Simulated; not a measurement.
One starting cell of SnO2 (a generated cell, SnO2 placed in the polar-ZrO2 structure type) was relaxed twice with the program (plane waves, PAW, scalar-relativistic): with PBEsol at 420 eV and with PBE at 420 eV. The PBEsol result:

```cif
data_O8Sn4
_chemical_formula_sum 'Sn4 O8'
_space_group_name_H-M_alt 'Pbcn'
_space_group_IT_number 60
_space_group_name_Hall '-P 2n 2ab'
_cell_length_a 4.74272
_cell_length_b 5.74973
_cell_length_c 5.24753
_cell_angle_alpha 90.000
_cell_angle_beta 90.000
_cell_angle_gamma 90.000
loop_
_space_group_symop_operation_xyz
  'x, y, z'
  '-x, -y, -z'
  '-x+1/2, -y+1/2, z+1/2'
  'x+1/2, y+1/2, -z+1/2'
  'x+1/2, -y+1/2, -z'
  '-x+1/2, y+1/2, z'
  '-x, y, -z+1/2'
  'x, -y, z+1/2'
loop_
_atom_site_label
_atom_site_type_symbol
_atom_site_symmetry_multiplicity
_atom_site_Wyckoff_symbol
_atom_site_fract_x
_atom_site_fract_y
_atom_site_fract_z
_atom_site_occupancy
Sn1 Sn 4 c 0.00000 0.66643 0.25000 1
O1 O 8 d 0.23085 0.39444 0.42228 1
```

| quantity | PBEsol | PBE |
|---|---|---|
| space group | Pbcn | Pbcn |
| volume (Å³/atom) | 11.92 | ___ |
| a (Å) | 4.743 | ___ |
| b (Å) | 5.750 | ___ |
| c (Å) | 5.248 | ___ |

Problem. What does PBE give for the same quantities?

Solution. 
- volume (Å³/atom), PBE: 12.33
- a (Å), PBE: 4.790
- b (Å), PBE: 5.824
- c (Å), PBE: 5.306

Both levels end in the same structure; PBE's volume is 3.4 % larger. Neither column is exact.

No spin polarisation in the result.

The run could not lose the symmetry of its start.

The first start was generated by placing the elements on the sites of a structure type. Materials Project lists a structure of SnO2 in the same space group, Pbcn (No. 60); the sites were not compared with it, nor with measured phases. Known forms of SnO2 include space group No. 136.

The program is an electronic-structure code.
